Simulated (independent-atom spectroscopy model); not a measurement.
Calculated: angle-resolved photoelectron peak ratio of a uniform film on a substrate, with effective attenuation lengths from TPP-2M inelastic mean free paths (nominal band gaps) corrected for elastic scattering by the single-scattering albedo, Dirac-Hartree-Slater cross sections, magic-angle geometry in the dipole approximation. Angles are from the surface normal. Film Hf (12.02 g/cm³) on MgO (3.58 g/cm³), photon energy 5414.7 eV, peaks Hf 3d5/2 (film) and Mg 1s (substrate).

Attenuation lengths: 4.86 nm for the film peak in the film, 5.28 nm for the substrate peak in the film and 7.19 nm in the substrate.

Question: The model is R = R∞·[1 − exp(−d/(L_f cos θ))]/exp(−d/(L_s cos θ)), with L_f and L_s the lengths of the film and substrate peaks in the film, and R∞ = 2.944 the ratio of the two bulk signals. How thick is the film?

| emission angle (°) | film/substrate ratio |
| --- | --- |
| 0 | 71.5 |
| 10 | 75.3 |
| 20 | 88.5 |
| 30 | 119 |
| 40 | 195 |
| 45 | 278 |

Answer: d = 17 nm. At normal emission 1 − exp(−d/L_f) = 0.970 and exp(−d/L_s) = 0.0399, which gives R ≈ 71.5.
